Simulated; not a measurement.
**Settings compared: SiN₂Cl₂**

The input file (plane waves):

```yaml
crystal:
  lattice:
    - [3.985855, 4.039836, 0.0]
    - [3.985855, -4.039836, 0.0]
    - [0.0, 0.0, -3.859413]
  atoms:
    - { symbol: Si, position: [0.0, 0.0, 0.0] }
    - { symbol: "N", position: [0.25, 0.75, 0.0] }
    - { symbol: "N", position: [0.75, 0.25, 0.0] }
    - { symbol: Cl, position: [0.226, 0.226, 0.5] }
    - { symbol: Cl, position: [0.774, 0.774, 0.5] }
  symmetry: { tolerance: 0.0003 }
kpoints:
  mp_grid: { grid: [3, 3, 5], shift: [0, 0, 0] }
magnetization:
  spin_polarized: false
scf:
  occupations: { method: fermi_dirac }
hamiltonian:
  pseudopotentials: { kind: paw }
  xc: r2scan
basis:
  ecutwfc: 500
output:
  forces: true
  stress: true
  eigenvalues: true
  write_density: true
  write_potential: true
  elf: true
  volumetric_format: npy
```

Run with:

```bash
dft run input.yaml --threads 1 --pin off --max-ram 2560MiB --backend cpu --events-out ev --progress --plain --runs-dir out
```

Origin of the cell: a known structure type with other elements, at an estimated volume, so it need not be a known compound.

The smearing width isn't typed, so it takes its default of 0.1 eV.

Output of this run (shortened):

```
Pseudopotentials: kind: paw
Pseudopotential: Si, paw, valence charge 4, recommended cutoff 500 eV (meta_gga), Si.paw
Pseudopotential: N, paw, valence charge 5, recommended cutoff 500 eV (meta_gga), N.paw
Pseudopotential: Cl, paw, valence charge 7, recommended cutoff 500 eV (meta_gga), Cl.paw
Functional definition: r2SCAN
  exchange = r2scan_x(k0 = k0, k1 = k1, a1 = a1)
  correlation = r2scan_c
Crystal: 5 atoms, lattice volume = 124.290 Å³
Basis set: ecut = 500 eV, 3167 PW (Γ), exchange–correlation on 180×180×120 points (64 copies of the dense FFT grid, shifted against one another)
Bands: 19, of which v1, the nominal top of the filled ones, is band 14 counted from 1 (13 counted from 0)
Symmetry: 8 space group operations
[… 11 lines left out …]
Initial density: superposition of atomic densities (neutral atoms: chi_scale 0, normalization atom), corrected by the library's trained network
Functional: x = r2scan, c = r2scan; τ floored in thin density (d = 2e-4 eV/Å³)
SCF iter   1: F=—  HF=-3566.863540 eV  Δρ=7.90e-3  dr2=7.84e-2  dr2_τ=2.19e-2
SCF iter   2: F=—  HF=-3566.855065 eV  Δρ=3.28e-3  dr2=1.91e-2  dr2_τ=3.48e-4
SCF iter   3: F=—  HF=-3566.854730 eV  Δρ=2.24e-3  dr2=8.28e-3  dr2_τ=1.34e-4
SCF iter   4: F=—  HF=-3566.854040 eV  Δρ=1.54e-3  dr2=3.26e-3  dr2_τ=5.95e-5
SCF iter   5: F=—  HF=-3566.853540 eV  Δρ=4.16e-4  dr2=3.14e-4  dr2_τ=5.60e-6
SCF iter   6: F=—  HF=-3566.853568 eV  Δρ=1.97e-4  dr2=5.45e-5  dr2_τ=1.73e-6
SCF iter   7: F=—  HF=-3566.853590 eV  Δρ=6.43e-5  dr2=4.70e-6  dr2_τ=2.33e-7
SCF iter   8: F=—  HF=-3566.853592 eV  Δρ=2.57e-5  dr2=1.28e-6  dr2_τ=3.64e-8
SCF iter   9: F=-3566.853592 eV  HF=-3566.853592 eV  Δρ=8.14e-6  dr2=7.12e-8  dr2_τ=3.44e-9
SCF 1 converged in 9 iterations: F = -3566.853592 eV  dr2 = 7.12e-8
SCF converged after 9 iterations
Free energy (F): -3566.853592 eV
Harris-Foulkes:  -3566.853592 eV  (|F-HF|=2.03e-8)
Internal energy: -3566.443901 eV  (E = F + TS)
E sigma→0 (E₀):  -3566.648746 eV
Entropy (-TS):   -0.409691 eV (-81.938 meV/atom)
Fermi energy:    -0.097263 eV
--- Per-component energies (eV) ---
  E_band       = -160.497717
  E_kinetic    = 585.980147
  E_local      = -1115.329687  (includes V_loc(G=0)·N_el)
  E_nonlocal   = 171.298146
  E_hartree    = 332.028468
  E_xc         = -362.800485
  E_vxc        = -468.558678  (∫ρ·V_xc dr)
  E_paw        = -2104.485857  (= ΣΔE_a)
  E_vpaw       = -25.390085  (= ΣTr[D̂ρ^β])
  E_aug_tail   = 0.000107  (compensation charges beyond the density's cutoff)
  E_vtau       = 27.439449  (kinetic-family band-sum trace: ∫τ·v_τ [+ j·A + Jᵃ·Aᵃ] dr)
  E_ewald      = -1072.726365
  E_core_change = -0.408376  (= ΣΔE_core)
  E_smearing   = -0.409691  (= −TS)
  Σ components = -3566.853592   (vs F -3566.853592, Δ=0.00e0)
--- Forces (eV/Å), atoms counted from 1 ---
  atom   1  Si     0.000000     0.000000     0.000000
  atom   2  N      0.000000    -3.572795     0.000000
  atom   3  N      0.000000     3.572795     0.000000
  atom   4  Cl    -1.419027     0.000000     0.000000
  atom   5  Cl     1.419027     0.000000     0.000000
  max |Σ_I F_I| component: 4.44e-16 eV/Å
--- Stress (GPa, compression-positive) ---
       -8.548044       0.000000       0.000000
        0.000000     -19.935640       0.000000
        0.000000       0.000000     -10.181900
  P = ⅓ Tr σ = -12.8885 GPa (-128.885 kbar)
```

The same input was run again with these changes:

1. `accuracy` default → low
2. `basis.ecutrho_ratio` default → 8; `scf.initial_density.chi_scale` default → 0.3; `crystal.symmetry` { tolerance: 0.0003 } → { detect: false }
3. `scf.algorithm` default → density_mixing; `scf.eigensolver.kind` default → davidson; `basis.precision` default → f64; `basis.ecutrho_ratio` default → 8
4. `hamiltonian.xc` r2scan → b3-lyp; `scf.max_iter` default → 100

```tsv
run	end	SCF iterations	P (GPa)	max force component (eV/Å)	moment (μB)	ΔE(σ→0) (meV/atom)
base	converged	9	-12.89	3.573	–	0
1	converged	9	-12.89	3.573	–	0.00
2	converged	11	-12.89	3.573	–	0.00
3	converged	10	-12.89	3.573	–	0.00
4	input refused	0	–	–	–	–
```

Energies are compared only where functional, datasets, charge and starting cell are the same.

Caveats of the base run: no spin, though holes on the anions or broken bonds may carry moments; the k mesh is coarse if the cell is a metal.

Time of the base run: 13 s of wall time on 1 CPU thread(s) of a shared host, from the program's own first density.
